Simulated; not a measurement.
TiO (rock salt, Fm-3m), PBEsol (plane waves, PAW), all energies at zero smearing, with the estimated change up to a 700 eV cutoff added, with one set of potentials and settings (totals compare only within such a set). Cell of 2 atoms (1 Ti, 1 O): -3037.088 eV.

| element | reference phase | E (eV/atom) |
|---|---|---|
| Ti | P6/mmm, 3 atoms in the cell | -2473.9117 |
| O | C2/m, 4 atoms in the cell, spin-polarised | -558.3554 |

Formation energy per atom, worked out: (-3037.088 − 1×(-2473.9117) − 1×(-558.3554))/2 = -2.410 eV/atom (-233 kJ per mol of atoms), at 0 K, without zero-point energy or fitted corrections.

The workflow started from an entry of the Crystallography Open Database (COD), which files this formula under 2 space groups. Its standing as an ambient phase is unchecked. The PBEsol relaxation kept the symmetry of its start; of distortions, only those at the zone centre were tested. The run is not spin-polarised. The references are the lowest solids computed at this level, not always the standard phases (solids in place of the gases).

Potentials: the later of the program's two PAW sets.
